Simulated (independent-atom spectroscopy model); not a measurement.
X-ray reflectivity of Nb₂O₅ / LiNbO₃ / Cu / Al₂O₃

Calculated: specular X-ray reflectivity by Parratt recursion with Névot-Croce roughness and Henke factors; no beam divergence or background; θ is the grazing angle of incidence, not 2θ. Photon energy 8047.8 eV; layers from the top.

| layer | density (g/cm³) | thickness (nm) | roughness of its top (nm) |
| --- | --- | --- | --- |
| Nb₂O₅ | 4.59 | 55.3 | 0.94 |
| LiNbO₃ | 4.52 | 47.4 | 0.51 |
| Cu | 8.65 | 2.69 | 0.43 |
| Al₂O₃ | 3.95 | substrate | 0.21 |

| θ (°) | log₁₀ R |
| --- | --- |
| 0.06 | -0.01 |
| 0.07 | -0.01 |
| 0.08 | -0.01 |
| 0.09 | -0.01 |
| 0.1 | -0.01 |
| 0.11 | -0.02 |
| 0.12 | -0.02 |
| 0.13 | -0.02 |
| 0.14 | -0.02 |
| 0.15 | -0.02 |
| 0.16 | -0.02 |
| 0.17 | -0.03 |
| 0.18 | -0.03 |
| 0.19 | -0.03 |
| 0.2 | -0.03 |
| 0.21 | -0.04 |
| 0.22 | -0.04 |
| 0.23 | -0.05 |
| 0.24 | -0.05 |
| 0.25 | -0.06 |
| 0.26 | -0.07 |
| 0.27 | -0.08 |
| 0.28 | -0.10 |
| 0.29 | -0.15 |
| 0.3 | -0.30 |
| 0.31 | -0.52 |
| 0.32 | -0.77 |
| 0.33 | -0.74 |
| 0.34 | -1.11 |
| 0.35 | -0.89 |
| 0.36 | -1.44 |
| 0.37 | -1.03 |
| 0.38 | -1.35 |
| 0.39 | -1.54 |
| 0.4 | -1.16 |
| 0.41 | -1.79 |
| 0.42 | -1.60 |
| 0.43 | -1.30 |
| 0.44 | -2.01 |
| 0.45 | -1.84 |
| 0.46 | -1.41 |
| 0.47 | -1.89 |
| 0.48 | -2.38 |
| 0.49 | -1.56 |
| 0.5 | -1.74 |
| 0.51 | -4.03 |
| 0.52 | -1.82 |
| 0.53 | -1.67 |
| 0.54 | -2.38 |
| 0.55 | -2.48 |
| 0.56 | -1.78 |
| 0.57 | -1.95 |
| 0.58 | -3.73 |
| 0.59 | -2.13 |
| 0.6 | -1.85 |
| 0.61 | -2.29 |
| 0.62 | -3.25 |
| 0.63 | -2.08 |
| 0.64 | -2.01 |
| 0.65 | -2.70 |

The reflectivity stays below one half from 0.31° on. Away from its ends the grid shows 11 minima deeper than 0.02 in log₁₀ R, and log₁₀ R is -2.7 at 0.65°.
